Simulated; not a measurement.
LiF (wurtzite, P6_3mc) at seven volumes, DFT-HSE06 with PAW potentials, shape and atoms relaxed at each. One row is withheld.

```
V (Å³/atom)  P (GPa)  gap on the k-mesh (eV)
-----------  -------  ----------------------
9.087           6.36                   10.46
9.386           3.96                   10.30
9.686           1.83                   10.13
9.985           0.00                    9.96
10.285         -1.56                    9.80
10.584         -2.91                    9.65
10.884             ?                       ?
```

**Question.** Fit the shown pressures and predict the withheld one.

**Answer.** P = (3/2)B₀(x^(7/2) − x^(5/2))[1 + (3/4)(B′ − 4)(x − 1)] with x = (V₀/V)^(2/3). Least squares on the six rows gives V₀ = 9.988 Å³/atom, B₀ = 56.2 GPa, B′ = 3.83. At V = 10.884, x = 0.9443 and P = -4.10 GPa. The run itself gave -4.07 GPa.

**Question.** Do the same for the gap.

**Answer.** A parabola in y = ln(V/V₀) gives E_g = 9.96 + (-5.4)y + (-1)y² eV; at y = 0.0859 that is 9.49 eV. The run gave 9.50 eV.

The workflow started from a Materials Project entry (that database holds measured and hypothetical structures alike); the Crystallography Open Database copy checked does not list it. It is not the phase usual at ambient conditions (space group No. 225). The HSE06 relaxation kept the symmetry of its start; whether a distortion lowers the energy is not shown.

Potentials: the later of the program's two PAW sets.
